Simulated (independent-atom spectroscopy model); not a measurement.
Simulated ion backscattering from a thin film (Rutherford cross sections with L'Ecuyer screening, mean atomic weights, no energy loss or resonances); ideal resolution, and atoms about as light as the ion give no peak. Conditions: 2 MeV ⁷Li ions, scattering angle 120°.

Question: Which composition gives this spectrum?

```
energy (keV)  relative intensity
          77                0.38
        1605                33.4
        1780               100.0
```

In this model the signal per atom, relative to the largest, is 0.000948 for the peak at 77, 0.334 for the peak at 1605, 1.00 for the peak at 1780.

A. Ta₂Be₆Mo₃
B. Ta₂Be₄Mo
C. TaBe₄Mo
D. Ta₂Be₅Mo

Answer: C. Assignments: 77 Be, 1605 Mo, 1780 Ta. Intensity over signal per atom gives Be 0.38/0.000948 ≈ 400, Mo 33.4/0.334 ≈ 100, Ta 100.0/1.00 ≈ 100, in the ratio 4 : 1 : 1.
